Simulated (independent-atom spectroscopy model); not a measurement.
## Neutron scattering length density of Zn₃S₂O₉

Material: Zn₃S₂O₉, density 3.897 g/cm³ (from a DFT-relaxed cell). Computed from tabulated neutron scattering lengths and cross sections; absorption goes as the wavelength, and magnetic scattering is left out.

Wavelength 4 Å.

| Item | Value |
| --- | --- |
| Scattering length density | 4.35 × 10⁻⁶ Å⁻² |
| Critical q | 0.0148 Å⁻¹ |
| Absorption coefficient | 0.0567 cm⁻¹ |
| Incoherent coefficient | 0.00142 cm⁻¹ |
| N × coherent cross section (no crystal structure) | 0.304 cm⁻¹ |
| 1/e length, absorption and incoherent | 172 mm |
| X-ray scattering length density at Cu Kα (rₑNΣf₁, Henke) | 31.2 × 10⁻⁶ Å⁻² |
